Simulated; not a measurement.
**TaAl2N3: balancing the decomposition**

Method: DFT PBE, scalar-relativistic, plane waves, PAW. Settings: cutoff 420 eV, Γ-centred meshes spaced at most about 0.3 Å⁻¹, and about 0.25 Å⁻¹ or finer for metals (2π included), Gaussian smearing. No spin polarisation.

Energies over the elements count from the elements' standard structures at the same level (N₂ as a molecule), with no fitted energy shifts.

These are static total energies at zero pressure. Spin–orbit coupling, which can matter for Ta, is left out.

A trial structure of TaAl2N3 (reached from: Ta and Al ordered on nickel arsenide sites; relaxed: space group P6_3/mmc (No. 194), a = 2.884 Å, c = 15.664 Å) has a formation energy of -0.953 eV/atom. At its composition the lowest mixture among the elements and 11 reference phases computed alike (others may be missing) consists of these:

| phase | source | ΔE_f (eV/atom) |
| --- | --- | --- |
| AlN (P6_3mc) | COD | -1.368 |
| TaN (P-62m) | Materials Project | -1.164 |

Question: Write the balanced decomposition and find its energy per atom, per formula unit and per mole of formula units.

Answer: Balancing Ta, Al and N gives TaAl2N3 → 2 AlN + TaN. The left side holds 6 atoms, and the products take 4/6 (AlN) and 2/6 (TaN) of them. The mixture therefore lies at 4/6 × (-1.368) + 2/6 × (-1.164) = -1.300 eV/atom. The reaction energy is -1.300 − (-0.953) = -0.347 eV/atom. Times 6 atoms that is -2.082 eV per TaAl2N3, and times 96.485 it is -201 kJ per mole of TaAl2N3. Decomposition is downhill, so the trial structure is unstable against this mixture.
